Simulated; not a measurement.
HfS$_{2}$:
```xyz
3
Lattice="3.6373 0.0000 0.0000 -1.8187 3.1500 0.0000 0.0000 0.0000 5.9635" Properties=species:S:1:pos:R:3 pbc="T T T"
Hf     0.0000     0.0000     0.0000
S      0.0000     2.1000     1.4344
S      1.8187     1.0500     4.5291
```

Relaxed with r²SCAN+D4. Special points in fractions of this cell's reciprocal vectors: Γ (0.000, 0.000, 0.000); M (0.500, 0.000, 0.000); K (0.333, 0.333, 0.000); A (0.000, 0.000, 0.500); L (0.500, 0.000, 0.500); H (0.333, 0.333, 0.500).

Question: List the band energies nearest the valence-band maximum at these points for r²SCAN+D4 with spin–orbit coupling (plane waves, PAW).

Answer: In eV from the valence-band maximum; about four levels below and three above (degenerate sets whole), none deeper than 8.9 eV; points with the same levels are listed once.

| k | below | above |
|---|---|---|
| Γ | -0.05 -0.05 -0.01 -0.01 | 2.25 2.25 2.29 2.29 |
| M | -1.96 -1.96 -1.38 -1.38 | 1.57 1.57 4.27 4.27 |
| K | -2.16 -2.16 -1.73 -1.73 | 2.91 2.91 3.92 3.92 |
| A | -0.29 -0.29 -0.16 -0.16 | 2.23 2.23 2.25 2.25 |
| L | -1.23 -1.23 -0.91 -0.91 | 1.42 1.42 4.28 4.28 |
| H | -1.88 -1.88 -1.87 -1.87 | 3.10 3.10 3.64 3.64 |

Space group P-3m1 (CdI2 type). The r²SCAN+D4 relaxation kept the symmetry of its start. No spin polarisation was allowed.

Potentials: the later of the program's two PAW sets.
